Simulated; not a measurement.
Li2O (anti-fluorite, space group No. 225) under volume change, PBEsol in a plane-wave PAW code, scaled uniformly.

```csv
V (Å³/atom),E − E(relaxed) (meV/atom),P (GPa),gap on the k-mesh (eV)
7.285,…,…,…
7.525,…,…,…
7.765,1.9,2.67,4.93
8.005,0.0,0.00,4.88
8.245,1.7,-2.31,4.83
8.486,6.8,-4.31,4.77
8.726,14.5,-6.05,4.72
```

Task: Complete the blanks.

Result: 
- 7.525, E − E(relaxed) (meV/atom): 8.2
- 7.525, P (GPa): 5.77
- 7.525, gap on the k-mesh (eV): 4.99
- 7.285, E − E(relaxed) (meV/atom): 19.5
- 7.285, P (GPa): 9.38
- 7.285, gap on the k-mesh (eV): 5.05

Task: What does a third-order Birch–Murnaghan fit give for V₀, B₀ and B′?

Result: V₀ = 8.00 Å³/atom, B₀ = 82.9 GPa, B′ = 3.9.

Task: How does the gap respond to pressure near equilibrium?

Result: dE_g/d ln V ≈ -1.8 eV, so dE_g/dP = −(dE_g/d ln V)/B₀ ≈ 22 meV/GPa (for the gap sampled on this mesh).

Space group Fm-3m (anti-fluorite). The cell was relaxed with PBEsol under the symmetry of its start.

Potentials: the later of the program's two PAW sets.
